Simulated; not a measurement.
GaN:
```yaml
crystal:
  lattice:
    - [5.47050, 0.00000, 0.00000]
    - [0.00000, 5.47050, 0.00000]
    - [0.00000, 0.00000, 3.18330]
  atoms:
    - { symbol: Ga, position: [0.32060, 0.67940, 0.00000] }
    - { symbol: Ga, position: [0.67940, 0.32060, 0.00000] }
    - { symbol: Ga, position: [0.82060, 0.82060, 0.50000] }
    - { symbol: Ga, position: [0.17940, 0.17940, 0.50000] }
    - { symbol: N, position: [0.31751, 0.31751, 0.00000] }
    - { symbol: N, position: [0.68249, 0.68249, 0.00000] }
    - { symbol: N, position: [0.18249, 0.81751, 0.50000] }
    - { symbol: N, position: [0.81751, 0.18249, 0.50000] }
```

Cartesian axes are those of the cell as given.

### Question
Give the high-frequency dielectric tensor and the Born effective charge tensors of the independent atoms from DFPT, the unnamed program at the PBEsol level (PAW).

### Answer

ε∞:
```
5.73  0.00  0.00
0.00  5.73  0.00
0.00  0.00  5.70
```
Z* of atom 1 (Ga), rows: field, columns: displacement, in e:
```
 2.65  -0.29   0.00
-0.29   2.65   0.00
 0.00   0.00   2.59
```
Z* of atom 5 (N), rows: field, columns: displacement, in e:
```
-2.65  -0.35   0.00
-0.35  -2.65   0.00
 0.00   0.00  -2.59
```

Space group P4_2/mnm. The start of the workflow was typed in or built on a structure type; neither database checked (COD, Materials Project) lists it. It is not the phase usual at ambient conditions (space group No. 186, 216). Symmetry was held in the PBEsol relaxation; whether a distortion lowers the energy is not shown. Spin–orbit coupling is left out wherever it is not named.

Potentials: the earlier of the program's two PAW sets. The files were generated under PBE; for other functionals the program regenerates the frozen cores, and for LDA and PBEsol the local potential too.
